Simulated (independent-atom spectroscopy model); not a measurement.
## X-ray reflectivity of MoS₂ / Si

Calculated: specular X-ray reflectivity by Parratt recursion with Névot-Croce roughness and Henke factors; no beam divergence or background; θ is the grazing angle of incidence, not 2θ. Photon energy 6930.3 eV; layers from the top.

| layer | density (g/cm³) | thickness (nm) | roughness of its top (nm) |
| --- | --- | --- | --- |
| MoS₂ | 4.35 | 3 | 0.16 |
| Si | 2.33 | substrate | 0.94 |

(θ (°), log₁₀ R): (0.100, -0.02), (0.150, -0.03), (0.200, -0.05), (0.250, -0.11), (0.300, -0.76), (0.350, -1.08), (0.400, -1.31), (0.450, -1.49), (0.500, -1.65), (0.550, -1.79), (0.600, -1.92), (0.650, -2.05), (0.700, -2.17), (0.750, -2.29), (0.800, -2.41), (0.850, -2.52), (0.900, -2.63), (0.950, -2.75), (1.000, -2.86), (1.050, -2.97), (1.100, -3.08), (1.150, -3.19), (1.200, -3.30), (1.250, -3.40), (1.300, -3.50), (1.350, -3.60), (1.400, -3.69), (1.450, -3.77), (1.500, -3.85), (1.550, -3.91), (1.600, -3.98), (1.650, -4.04), (1.700, -4.09), (1.750, -4.14), (1.800, -4.18), (1.850, -4.23), (1.900, -4.27), (1.950, -4.31), (2.000, -4.35), (2.050, -4.39), (2.100, -4.43), (2.150, -4.47), (2.200, -4.51), (2.250, -4.55), (2.300, -4.60), (2.350, -4.64), (2.400, -4.68), (2.450, -4.72), (2.500, -4.76), (2.550, -4.80), (2.600, -4.84), (2.650, -4.87), (2.700, -4.91), (2.750, -4.95), (2.800, -4.99), (2.850, -5.02), (2.900, -5.06), (2.950, -5.09), (3.000, -5.13), (3.050, -5.16)

The reflectivity stays below one half from 0.3° on. Away from its ends the grid shows no minima deeper than 0.02 in log₁₀ R, and log₁₀ R is -5.2 at 3.05°.
